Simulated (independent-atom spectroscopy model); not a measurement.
**X-ray reflectivity of GaN / CdTe / Pt / TiN / Si**

Model calculation of the specular X-ray reflectivity by Parratt recursion with Névot-Croce roughness and Henke factors; no beam divergence or background; θ is the grazing angle of incidence, not 2θ. Photon energy 10000 eV; layers from the top.

```
layer  density (g/cm³)  thickness (nm)  roughness of its top (nm)
  GaN             5.27            9.37                        0.5
 CdTe              5.5            6.77                       0.56
   Pt            19.66            2.77                       0.23
  TiN             4.99            9.17                        0.7
   Si             2.33       substrate                       0.47
```

(θ (°), log₁₀ R): (0.080, -0.01), (0.110, -0.01), (0.140, -0.01), (0.170, -0.02), (0.200, -0.02), (0.230, -0.04), (0.260, -0.11), (0.290, -0.52), (0.320, -0.73), (0.350, -0.57), (0.380, -0.67), (0.410, -0.91), (0.440, -1.15), (0.470, -1.06), (0.500, -0.93), (0.530, -0.95), (0.560, -1.13), (0.590, -1.43), (0.620, -1.68), (0.650, -1.69), (0.680, -1.61), (0.710, -1.60), (0.740, -1.68), (0.770, -1.87), (0.800, -2.08), (0.830, -2.14), (0.860, -2.11), (0.890, -2.14), (0.920, -2.29), (0.950, -2.53), (0.980, -2.82), (1.010, -3.02), (1.040, -2.97), (1.070, -2.83), (1.100, -2.80), (1.130, -2.93), (1.160, -3.22), (1.190, -3.71), (1.220, -4.23), (1.250, -4.22), (1.280, -3.90), (1.310, -3.62), (1.340, -3.50), (1.370, -3.54), (1.400, -3.74), (1.430, -4.05), (1.460, -4.24), (1.490, -4.15), (1.520, -3.97), (1.550, -3.83), (1.580, -3.76), (1.610, -3.81), (1.640, -3.93), (1.670, -4.06), (1.700, -4.06), (1.730, -4.01), (1.760, -4.00), (1.790, -4.05), (1.820, -4.14), (1.850, -4.24)

The reflectivity stays below one half from 0.29° on. Away from its ends the grid shows 8 minima deeper than 0.02 in log₁₀ R, and log₁₀ R is -4.2 at 1.85°.
